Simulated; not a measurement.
Nb₂O₅:
Space group I4/mmm (No. 139); a = b = 20.458 Å, c = 3.802 Å, α = β = γ = 90.00°

| atom | site | symmetry | x | y | z |
|---|---|---|---|---|---|
| Nb | 16l | m.. | 0.1351 | 0.2662 | 0.0000 |
| Nb | 8i | m2m. | 0.0000 | 0.1313 | 0.0000 |
| Nb | 8i | m2m. | 0.0000 | 0.4003 | 0.0000 |
| O | 16l | m.. | 0.0693 | 0.2099 | 0.0000 |
| O | 8h | m.2m | 0.2061 | 0.2061 | 0.0000 |
| O | 16l | m.. | 0.2104 | 0.3513 | 0.0000 |
| O | 8h | m.2m | 0.0698 | 0.0698 | 0.0000 |
| O | 8j | m2m. | 0.0000 | 0.1446 | 0.5000 |
| O | 16l | m.. | 0.0687 | 0.3475 | 0.0000 |
| O | 8j | m2m. | 0.0665 | 0.5000 | 0.0000 |
(The calculation used a cell of 56 atoms; values per cell refer to that cell.)

Relaxed at zero pressure with plane-wave PAW r²SCAN.

Task: The volume is lowered by 6 % and shape and atoms relax at that volume. What pressure results, and how do the axes share the change?

Result: 12.3 GPa; a -2.2 %, b -2.2 %, c -1.8 %; the energy rises by 31 meV/atom.

Task: The gap sampled on the k-mesh is 1.98 eV before. And after?

Result: 1.78 eV.

Task: Give the new structure.

Result: 
Space group I4/mmm (No. 139); a = 20.013 Å, b = 20.013 Å, c = 3.735 Å, α = 90.00°, β = 90.00°, γ = 90.00°

```
atom  site  symmetry       x       y       z
----  ----  --------  ------  ------  ------
Nb     16l       m..  0.1348  0.2669  0.0000
Nb      8i      m2m.  0.0000  0.1321  0.0000
Nb      8i      m2m.  0.0000  0.4013  0.0000
O      16l       m..  0.0673  0.2110  0.0000
O       8h      m.2m  0.2073  0.2073  0.0000
O      16l       m..  0.2091  0.3523  0.0000
O       8h      m.2m  0.0715  0.0715  0.0000
O       8j      m2m.  0.0000  0.1476  0.5000
O      16l       m..  0.0703  0.3489  0.0000
O       8j      m2m.  0.0653  0.5000  0.0000
```

The phase is kept; no other phase was compared at this pressure.

The workflow started from a Materials Project entry (that database holds measured and hypothetical structures alike); the Crystallography Open Database files this formula in space group No. 139, but the cells were not matched. Whether it is the stable phase at ambient conditions was not checked. The cell was relaxed with r²SCAN under the symmetry of its start; its stability against distortions is not shown here. No spin polarisation was allowed. Spin–orbit coupling is left out wherever it is not named.

Potentials: the later of the program's two PAW sets.
